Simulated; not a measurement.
AgI in space group P6_3mc (No. 186; Ag on 2a, Ag on 2b, I on 2a, I on 2b) at seven volumes, LDA (plane waves, PAW), shape and atoms relaxed at each. One row is withheld.

| V (Å³/atom) | P (GPa) | gap on the k-mesh (eV) |
|---|---|---|
| 26.524 | 3.32 | 1.14 |
| 27.398 | 1.89 | 1.17 |
| 28.272 | 0.81 | 1.21 |
| 29.147 | 0.00 | 1.25 |
| 30.021 | ? | ? |
| 30.896 | -0.90 | 1.33 |
| 31.770 | -1.05 | 1.37 |

**Question.** Fit the shown pressures and predict the withheld one.

**Answer.** P = (3/2)B₀(x^(7/2) − x^(5/2))[1 + (3/4)(B′ − 4)(x − 1)] with x = (V₀/V)^(2/3). Least squares on the six rows gives V₀ = 29.170 Å³/atom, B₀ = 21.4 GPa, B′ = 11.27. At V = 30.021, x = 0.9810 and P = -0.52 GPa. The run itself gave -0.60 GPa.

**Question.** Do the same for the gap.

**Answer.** A parabola in y = ln(V/V₀) gives E_g = 1.25 + (1.3)y + (1)y² eV; at y = 0.0288 that is 1.29 eV. The run gave 1.29 eV.

The workflow started from a Materials Project entry (that database holds measured and hypothetical structures alike). Its sites differ from those of the usual phase in this space group: another stacking or structure type. Symmetry was held in the LDA relaxation; phonons on a q-mesh show no instability. No spin polarisation was allowed. A crystal of weakly bound layers computed without a dispersion correction: the cell and the soft elastic constants depend strongly on that. Scalar-relativistic: spin–orbit coupling is off unless named, which matters more the heavier the elements.

Potentials: the earlier of the program's two PAW sets. The files were generated under PBE; for other functionals the program regenerates the frozen cores, and for LDA and PBEsol the local potential too.
